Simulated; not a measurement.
**Relaxing K2NaPd**

All numbers below come from an electronic-structure code, DFT PBEsol, scalar-relativistic, plane waves, PAW. Settings: 420 eV cutoff, 8×8×6 k-mesh, Gaussian smearing of 0.10 eV, no spin polarisation.

What was changed: 4 of 6 Na sites taken by K, cell and atoms relaxed.

Command:

```bash
dft run input.yaml --threads 1 --pin off --max-ram 2560MiB --backend cpu --events-out ev --progress --plain --runs-dir out
```

Input:

```yaml
crystal:
  lattice:
    - [3.9478208645, 3.9478208645, 0.0]
    - [-3.9478208645, 3.9478208645, 0.0]
    - [0.0, 0.0, 7.8956417289]
  atoms:
    - { symbol: K, position: [0.5, 0.0, 0.25] }
    - { symbol: Na, position: [0.0, 0.5, 0.75] }
    - { symbol: K, position: [0.5, 0.0, 0.75] }
    - { symbol: Na, position: [0.0, 0.5, 0.25] }
    - { symbol: K, position: [1.0, 0.0, 0.5] }
    - { symbol: K, position: [0.5, 0.5, 0.0] }
    - { symbol: Pd, position: [0.5, 0.5, 0.5] }
    - { symbol: Pd, position: [0.0, 0.0, 0.0] }
basis:
  ecutwfc: 420
kpoints:
  mp_grid: { grid: [8, 8, 6] }
hamiltonian:
  xc: pbesol
scf:
  occupations: { method: gaussian, width: 0.1 }
output:
  forces: true
  stress: true
  eigenvalues: true
relax:
  adjacent_minimum: "off"
  f_tol: 0.015
  max_steps: 60
  cell: { stress_tol: 0.15 }
```

F is the free energy. Steps run on the plane waves of an earlier cell, but the last one, and at times one on the way, on a freshly chosen basis, so a repeated geometry can differ a little in energy.

Steps:

| step | F − F(1) (eV) | largest force component (eV/Å) | V (Å³/atom) | P (GPa) |
| --- | --- | --- | --- | --- |
| 1 | 0.0000 | 0.000 | 30.764 | -0.26 |
| 2 | -0.0026 | 0.000 | 30.544 | -0.16 |
| 3 | -0.0047 | 0.000 | 30.135 | 0.02 |
| 4 | -0.0049 | 0.000 | 30.133 | 0.02 |
| 5 | -0.0058 | 0.000 | 30.193 | 0.01 |
| 6 | -0.0056 | 0.000 | 30.193 | 0.01 |

Relaxed structure:

```cif
data_structure
_symmetry_space_group_name_H-M 'P 1'
_symmetry_Int_Tables_number 1
_cell_length_a 5.4814
_cell_length_b 5.4814
_cell_length_c 8.0392
_cell_angle_alpha 90.000
_cell_angle_beta 90.000
_cell_angle_gamma 90.000
_cell_volume 241.54
loop_
_atom_site_label
_atom_site_type_symbol
_atom_site_fract_x
_atom_site_fract_y
_atom_site_fract_z
_atom_site_occupancy
K1 K 0.50000 0.00000 0.25000 1
Na1 Na 0.00000 0.50000 0.75000 1
K2 K 0.50000 0.00000 0.75000 1
Na2 Na 0.00000 0.50000 0.25000 1
K3 K 0.00000 0.00000 0.50000 1
K4 K 0.50000 0.50000 0.00000 1
Pd1 Pd 0.50000 0.50000 0.50000 1
Pd2 Pd 0.00000 0.00000 0.00000 1
```

The structure is tetragonal, space group P4_2/mmc (No. 131). Conventional cell: a = 5.481 Å, b = 5.481 Å, c = 8.039 Å, α = 90.00°, β = 90.00°, γ = 90.00°. K (site symmetry -4m2) is surrounded by 4 K at 3.40 Å and 4 Pd at 3.40 Å and 4 Na at 3.88 Å. Around Na (site symmetry -4m2) lie 8 K at 3.40 to 3.88 Å and 4 Pd at 3.40 Å. K (site symmetry mmm) is surrounded by 4 K at 3.40 Å and 4 Na at 3.40 Å and 4 Pd at 3.88 Å. Around Pd (site symmetry mmm) lie 8 K at 3.40 to 3.88 Å and 4 Na at 3.40 Å.

The run converged. The run took 4.6 min on 1 thread of Arm Neoverse V1, on a shared host, peak memory 0.81 GiB.